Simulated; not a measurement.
With plane-wave PAW r²SCAN, Ta$_{2}$Se in the tetragonal phase (P4/nmm; Ta on 2c, Ta on 2c, Se on 2c) relaxes to a = 3.377 Å, c = 10.249 Å. Against the elements it lies at -51 kJ/mol of atoms, with no fitted shifts.

Electronic character: metallic (no gap).

The first step of the workflow began from a Materials Project structure, measured or hypothetical; the Crystallography Open Database files this formula in space group No. 129, but the cells were not matched. Its standing as an ambient phase is unchecked. The cell was relaxed with r²SCAN under the symmetry of its start; its stability against distortions is not shown here. The run is not spin-polarised. A crystal of weakly bound layers computed without a dispersion correction: the cell and the soft elastic constants depend strongly on that. The references are the lowest solids computed at this level, not always the standard phases. Scalar-relativistic: spin–orbit coupling is off unless named, which matters more the heavier the elements.

Potentials: the earlier of the program's two PAW sets. The files were generated under PBE; for other functionals the program regenerates the frozen cores, and for LDA and PBEsol the local potential too.
